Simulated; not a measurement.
Given:

RbCl:
```
CELL_PARAMETERS angstrom
      0.00000     3.27158     3.27158
      3.27158     0.00000     3.27158
      3.27158     3.27158     0.00000
ATOMIC_POSITIONS crystal
  Rb 0.00000 0.00000 0.00000
  Cl 0.50000 0.50000 0.50000
```

This is the PBEsol-relaxed structure.

Question: All from the unnamed program at the PBEsol level (PAW), unless another level is named. Give the Born charges (a third of the trace).

Answer: Rb +1.17, Cl -1.17 e.

Question: Give the Bader charges.

Answer: Rb +0.83, Cl -0.83 e.

Question: Next, the electronic dielectric constant ε∞ (DFPT)?

Answer: 2.39.

Space group Fm-3m (rock salt). The PBEsol relaxation kept the symmetry of its start. Spin–orbit coupling is left out wherever it is not named.

Potentials: the later of the program's two PAW sets.
